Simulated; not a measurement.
AlGa3As4:
```xyz
8
Lattice="4.0076 0.0000 0.0000 0.0000 4.0076 0.0000 0.0000 0.0000 11.3115" Properties=species:S:1:pos:R:3 pbc="T T T"
Ga     0.0000     0.0000     8.4881
As     2.0038     0.0000     9.9002
Ga     2.0038     2.0038     0.0000
As     0.0000     2.0038     1.4113
Ga     0.0000     0.0000     2.8234
As     2.0038     0.0000     4.2403
Al     2.0038     2.0038     5.6557
As     0.0000     2.0038     7.0711
```

Cartesian axes are those of the cell as given.

Give the high-frequency dielectric tensor and the Born effective charge tensors of the independent atoms from DFPT, DFT-PBEsol with PAW potentials.


ε∞:
```
12.7  0.00  0.00
0.00  12.7  0.00
0.00  0.00  12.6
```
Z* of atom 1 (Ga), rows: field, columns: displacement, in e:
```
2.23  0.00  0.00
0.00  2.13  0.00
0.00  0.00  2.16
```
Z* of atom 2 (As), rows: field, columns: displacement, in e:
```
-2.11   0.00   0.00
 0.00  -2.02   0.00
 0.00   0.00  -1.95
```
Z* of atom 3 (Ga), rows: field, columns: displacement, in e:
```
2.11  0.00  0.00
0.00  2.11  0.00
0.00  0.00  1.94
```
Z* of atom 6 (As), rows: field, columns: displacement, in e:
```
-2.19   0.00   0.00
 0.00  -2.14   0.00
 0.00   0.00  -2.31
```
Z* of atom 7 (Al), rows: field, columns: displacement, in e:
```
1.98  0.00  0.00
0.00  1.98  0.00
0.00  0.00  2.27
```

Space group P-4m2. The start of the workflow was typed in or built on a structure type; neither database checked (COD, Materials Project) lists it. Whether it is the stable phase at ambient conditions was not checked. The cell was relaxed with PBEsol under the symmetry of its start; its stability against distortions is not shown here. Scalar-relativistic: spin–orbit coupling is off unless named, which matters more the heavier the elements.

Potentials: the earlier of the program's two PAW sets. The files were generated under PBE; for other functionals the program regenerates the frozen cores, and for LDA and PBEsol the local potential too.
